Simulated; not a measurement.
Given:

BeSe:
```cif
data_BeSe
_chemical_formula_sum 'Se1 Be1'
_space_group_name_H-M_alt 'P 1'
_space_group_IT_number 1
_cell_length_a 3.59305
_cell_length_b 3.59305
_cell_length_c 3.59305
_cell_angle_alpha 60.000
_cell_angle_beta 60.000
_cell_angle_gamma 60.000
loop_
_space_group_symop_operation_xyz
  'x, y, z'
loop_
_atom_site_label
_atom_site_type_symbol
_atom_site_fract_x
_atom_site_fract_y
_atom_site_fract_z
_atom_site_occupancy
Se1 Se 0.75000 0.75000 0.75000 1
Be1 Be 0.00000 0.00000 0.00000 1
```

This is the LDA-relaxed structure.

Task: All from plane-wave PAW LDA, unless another level is named. Predict the magnitude of the largest static χ(2) component.

Result: 4.4 pm/V.

Task: Predict the Born charges (a third of the trace).

Result: Se -1.48, Be +1.48 e.

Task: And the electronic dielectric constant ε∞ (DFPT)?

Result: 6.12.

Task: Next, the static dielectric constant ε0 (ions relaxed, cell fixed)?

Result: 7.61.

Space group F-43m (zinc blende). The cell was relaxed with LDA under the symmetry of its start; phonons on a q-mesh show no instability. Scalar-relativistic: spin–orbit coupling is off unless named, which matters more the heavier the elements.

Potentials: the later of the program's two PAW sets.
